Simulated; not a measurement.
TeO$_{2}$ in space group P2_12_12_1 (No. 19; Te on 4a, O on 4a, O on 4a), DFT-PBE with PAW potentials, all energies at zero smearing, with the estimated change up to a 700 eV cutoff added, with one set of potentials and settings (totals compare only within such a set). Cell of 12 atoms (4 Te, 8 O): -32451.362 eV.

```csv
element,reference phase,E (eV/atom)
Te,"P3_221, 3 atoms in the cell",-6979.9590
O,"C2/m, 4 atoms in the cell, spin-polarised",-565.0000
```

Formation energy per atom, worked out: (-32451.362 − 4×(-6979.9590) − 8×(-565.0000))/12 = -0.961 eV/atom (-93 kJ per mol of atoms), at 0 K, without zero-point energy or fitted corrections.

The first step of the workflow began from a Materials Project structure, measured or hypothetical; the Crystallography Open Database files this formula in space group No. 19, but the cells were not matched. Whether it is the stable phase at ambient conditions was not checked. The PBE relaxation kept the symmetry of its start; its stability against distortions is not shown here. The references are the lowest solids computed at this level, not always the standard phases (solids in place of the gases). Scalar-relativistic: spin–orbit coupling is off unless named, which matters more the heavier the elements.

Potentials: the later of the program's two PAW sets.
